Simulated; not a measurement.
# RaSe, relaxed from a wurtzite start to space group P6_3/mmc (read at 0.02 Å)

Computed with an electronic-structure code (plane waves, PAW, 600 eV cutoff): PBE, scalar-relativistic, no spin polarisation, Γ-centred 6×6×4 mesh, 0.05 eV Gaussian smearing; PAW files: the program's generated set soft_2.

```
Ra Se
1.0
     5.76190    0.00000    0.00000
    -2.88095    4.98995    0.00000
     0.00000    0.00000    6.79876
Ra Se
2 2
Direct
  0.66667 0.33333 0.06264
  0.33333 0.66667 0.56264
  0.66667 0.33333 0.56256
  0.33333 0.66667 0.06256
```

This is a trial structure: the heavier alkaline earths' oxides and chalcogenides take the rock-salt structure.

The cell is relaxed to zero pressure at this level.

Path: Γ–M–K–Γ–A–L–H–A | L–M | H–K, with Γ = (0.000, 0.000, 0.000), M = (0.500, 0.000, 0.000), K = (0.333, 0.333, 0.000), A = (0.000, 0.000, 0.500), L = (0.500, 0.000, 0.500), H = (0.333, 0.333, 0.500) in reciprocal vectors of the calculation's cell.

Problem. Is it a metal or an insulator, and if it has a gap, where are the band edges on this path?

Solution. An insulator with a gap of 2.06 eV on the path, the valence band topping at Γ and the conduction band bottoming at Γ; the smallest direct gap is 2.06 eV.

Levels between -4 and 4 eV from the Fermi level at the path's named points:
```tsv
point	below E_F (eV)	above E_F (eV)
Γ	-1.81 -1.81 -1.73 -1.73 -1.29 -1.03	1.03 2.63 2.63 3.63 3.77
M	-2.07 -1.93 -1.38 -1.31 -1.28 -1.27	2.11 2.32 2.40 3.43 3.91
K	-2.02 -2.02 -1.38 -1.30 -1.30 -1.12	1.53 1.87 3.77 3.87 3.87 3.95 3.95
A	-2.21 -2.21 -1.85 -1.85 -1.85 -1.85	2.17 2.17
L	-2.56 -2.56 -1.76 -1.76 -1.42 -1.42	2.73 2.73 3.81 3.81
H	-2.59 -2.59 -1.76 -1.76 -1.36 -1.36	2.33 2.33 3.79 3.79
```

Formal charges Ra²⁺, Se²⁻ balance and leave closed shells on every ion, so a band insulator is expected, and the gap is 2.06 eV.

Within 0.6 eV of the edges the projected states are 97 % Se 4p at the top of the valence band and 78 % Ra 7s at the bottom of the conduction band. The lowest excitation takes an electron from Se back to Ra, as in polar semiconductors.

Kohn–Sham gaps of semilocal functionals lie under measured ones, often by a third or more. Scalar-relativistic only: spin–orbit splittings of the heavy atoms' levels are missing.

Run time: a run of the PBE single point behind this (4 atoms in its input) needed 2.5 min (wall time) on 2 threads of Arm Neoverse V2, with a peak memory of 1.7 GiB. Command: `dft run input.yaml --threads 2 --pin off --max-ram 3072MiB --backend cpu --events-out ev --progress --plain --runs-dir out`. The host was shared with other jobs. The program was a development build.
